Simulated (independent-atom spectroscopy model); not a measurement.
Peak areas are calculated for a homogeneous solid (computed cross sections, dipole angular factors, TPP-2M paths, tabulated binding energies of the elements, no chemical shifts). The TPP-2M gap parameter is set to 0, which shortens the paths if the solid is an insulator. Listed are full shells bound by more than 14 eV, with kinetic energy above 150 eV and area above 1 % of the strongest (a doublet is listed only if both partners pass the cuts on binding and kinetic energy, and then whole if its stronger partner passes 1 %); Auger lines and the 2s levels of N, O and F are left out, and shallow levels are bands in real solids. Conditions: photon energy 1253.6 eV, 45° between source and analyser; density 4.67 g/cm³.

Question: Every element of the compound shows at least one peak. Which elements are present, and in what ratio?

```
binding energy (eV)  relative intensity
               14.8                 2.5
               17.0                 1.3
               23.9                12.0
               24.9                 8.3
               30.3                 1.2
               83.6                16.1
               89.9                24.3
               92.6                16.8
              137.1                 4.4
              162.5                25.3
              163.6                12.9
              178.6                15.3
              192.0                 7.3
              230.9                23.9
              253.5                 5.7
              484.9                81.8
              493.2                55.9
              714.6                32.4
              756.5                14.6
              780.5               100.0
              795.7                67.6
              884.7                 7.9
```

In this model the signal per atom, relative to the largest, is 1.00 for the peak at 780.5, 0.818 for the peak at 484.9, 0.0842 for the peak at 162.5.

Answer: BaSnS₃. Assignments: 14.8 Ba 5p3/2, 17.0 Ba 5p1/2, 23.9 Sn 4d5/2, 24.9 Sn 4d3/2, 30.3 Ba 5s, 83.6 Sn 4p, 89.9 Ba 4d5/2, 92.6 Ba 4d3/2, 137.1 Sn 4s, 162.5 S 2p3/2, 163.6 S 2p1/2, 178.6 Ba 4p3/2, 192.0 Ba 4p1/2, 230.9 S 2s, 253.5 Ba 4s, 484.9 Sn 3d5/2, 493.2 Sn 3d3/2, 714.6 Sn 3p3/2, 756.5 Sn 3p1/2, 780.5 Ba 3d5/2, 795.7 Ba 3d3/2, 884.7 Sn 3s. Intensity over signal per atom gives Ba 100.0/1.00 ≈ 100, Sn 81.8/0.818 ≈ 100, S 25.3/0.0842 ≈ 300, in the ratio 1 : 1 : 3.
